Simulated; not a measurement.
# Is this Ge5W stable against decomposition?

The calculation used DFT PBE, scalar-relativistic, plane waves, PAW. Settings: cutoff 420 eV, Γ-centred meshes spaced at most about 0.3 Å⁻¹, and about 0.25 Å⁻¹ or finer for metals (2π included), Gaussian smearing. No spin polarisation.

Energies over the elements count from the elements' standard structures at the same level, with no fitted energy shifts.

These are static total energies at zero pressure. Spin–orbit coupling, which can matter for W, is left out.

The competitors are the elements and 2 reference phases of this chemical system (from databases or known types: Ge2W, Ge3W5), relaxed at the same level; other known phases may be missing.

The candidate was reached from: CeIr5 type (P6/mmm).

```yaml
crystal:
  lattice:
    - [5.03731, 0.00000, 0.00000]
    - [-2.51865, 4.36243, 0.00000]
    - [0.00000, 0.00000, 5.25549]
  atoms:
    - { symbol: Ge, position: [0.33333, 0.66667, 0.00000] }
    - { symbol: Ge, position: [0.66667, 0.33333, 0.00000] }
    - { symbol: Ge, position: [0.50000, 0.00000, 0.50000] }
    - { symbol: Ge, position: [0.50000, 0.50000, 0.50000] }
    - { symbol: Ge, position: [0.00000, 0.50000, 0.50000] }
    - { symbol: W, position: [0.00000, 0.00000, 0.00000] }
```

**Question.** Into what would it decompose?

**Answer.** Its formation energy is 0.940 eV/atom. The lowest competing mixture at this composition is this:

```csv
phase,space group,source,share of atoms,ΔE_f (eV/atom)
Ge,-,element,0.8333,-0.0032
W,-,element,0.1667,0.000
```

The lowest database cell of Ge (-0.0032) lies slightly below the reference, hence the non-zero entry.

The mixture lies at -0.003 eV/atom, and the candidate lies 0.94 eV/atom above it. The candidate matches no cell in the subsets of the Crystallography Open Database and the Materials Project at hand. The margin is far too high for a likely synthesis. It holds Ge–Ge nets (shortest 2.52 Å).
